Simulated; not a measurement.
The start is a generated cell, Ni placed in the AFLOW prototype A_tI8_139_h (as in C). The structure is fully relaxed (lattice and positions, P = 0) with PBE (plane waves to 420 eV, PAW, scalar-relativistic). The first steps use a coarse 12×12×12 k-mesh.

Starting cell:
```yaml
crystal:
  lattice:
    - [-2.66804, 2.66804, 1.53173]
    - [2.66804, -2.66804, 1.53173]
    - [2.66804, 2.66804, -1.53173]
  atoms:
    - { symbol: Ni, position: [0.17916, 0.17916, 0.35832] }
    - { symbol: Ni, position: [0.82084, 0.17916, 0.00000] }
    - { symbol: Ni, position: [0.17916, 0.82084, 0.00000] }
    - { symbol: Ni, position: [0.82084, 0.82084, 0.64168] }
```
Spin-polarised start, with parallel moments on Ni.

**Question.** How large is the pressure on the unrelaxed cell, and of which sign?

**Answer.** +121 GPa (positive: the cell is compressed).

**Question.** Which atoms feel the largest initial force, and how large is it?

**Answer.** 0.38 eV/Å, on Ni1, Ni2, Ni3, Ni4 (atoms numbered as listed).

**Question.** What symmetry does the relaxed structure have?

**Answer.** The space group goes from I4/mmm (No. 139) to Pm-3m (No. 221); the end is AFLOW prototype A_cP1_221_a (A_h), with 1 atom in the primitive magnetic cell.

**Question.** How does the volume per atom move from start to end?

**Answer.** +16.0 %, from 10.90 to 12.65 Å³/atom.

**Question.** What band gap does the relaxed structure have at this level?

**Answer.** No gap (metallic).

**Question.** What magnetic moments remain?

**Answer.** Net 0.57 μB/atom, ferromagnetic.

**Question.** Give the final cell and atomic positions.

**Answer.** 
```cif
data_Ni
_chemical_formula_sum 'Ni1'
_space_group_name_H-M_alt 'Pm-3m'
_space_group_IT_number 221
_space_group_name_Hall '-P 4 2 3'
_cell_length_a 2.32979
_cell_length_b 2.32979
_cell_length_c 2.32979
_cell_angle_alpha 90.000
_cell_angle_beta 90.000
_cell_angle_gamma 90.000
loop_
_atom_site_label
_atom_site_type_symbol
_atom_site_symmetry_multiplicity
_atom_site_Wyckoff_symbol
_atom_site_fract_x
_atom_site_fract_y
_atom_site_fract_z
_atom_site_occupancy
Ni1 Ni 1 b 0.50000 0.50000 0.50000 1
```

Final values are on a 20×20×20 k-mesh of the relaxed cell. Spin state reached: ferromagnetic (net 0.57 μB/atom), from parallel starting moments; other spin orders were not run from this start.

The run could not lower the symmetry of its start; a shaken copy of this end point relaxes with PBE to Fm-3m (No. 225), 0.71 eV/atom lower.

The relaxed structure here is a generated cell of Ni: the first start was made by placing the elements on the sites of a structure type, and the end was not matched to a known phase here, so it may be hypothetical. Known forms of Ni include space group No. 225.
